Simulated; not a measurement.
Relaxed hypothetical SnSe (zinc blende):

```xyz
2
Lattice="0.0000 3.3893 3.3893 3.3893 0.0000 3.3893 3.3893 3.3893 0.0000" Properties=species:S:1:pos:R:3 pbc="T T T"
Se     5.0839     5.0839     5.0839
Sn     0.0000     0.0000     0.0000
```

A phonon eigenvector at Γ is frozen into this cell: atom i moves by Q times the vector below, so Q is the largest atomic displacement, in Å. The cell is held. It is one choice among 3 degenerate patterns.

```
atom      x      y       z
----  -----  -----  ------
Se1   0.000  0.000   1.000
Sn2   0.000  0.000  -0.665
```

Method: PBE (plane waves to 420 eV, PAW, scalar-relativistic). k mesh 12×12×12 (Γ-centred), Fermi-Dirac smearing 0.05 eV. The energy includes the smearing's −TS. As the smearing reaches across the gap at some points, energies and forces of such displacements shift with the k mesh and the smearing. SnSe was placed on the zincblende prototype; in this space group it isn't among the measured cells at hand, so it is a hypothetical phase, unless it forms under other conditions; the measured ambient cells at hand have space group No. 62. SnSe was relaxed with its symmetry unable to fall. ΔE is measured from the undisplaced structure. The last digit holds for this mesh only.

```csv
Q (Å),ΔE (meV/cell)
-0.2800,249.5
-0.2333,172.5
-0.1867,109.4
-0.1400,withheld
-0.0933,26.7
-0.0467,6.6
0.0000,0.0
0.0467,6.6
0.0933,26.7
0.1400,withheld
0.1867,109.4
0.2333,172.5
0.2800,249.5
```

Fit an even polynomial form (powers 2, 4, 6) to the given rows and predict ΔE at Q = 0.1400.

Least squares on the 11 given rows: ΔE = (3036)·Q² + (3766)·Q⁴ + (-24290)·Q⁶, in meV/cell with Q in Å; root-mean-square residual 0.03 meV/cell. At 0.1400 the fit gives 60.8 meV/cell; the calculation gives 60.8 meV/cell, the same to the digits shown. The quadratic term alone would give 59.5 meV/cell.

(A displaced cell: forces are minus the slopes of the energy, force constants its curvatures, and phonons follow from these.)
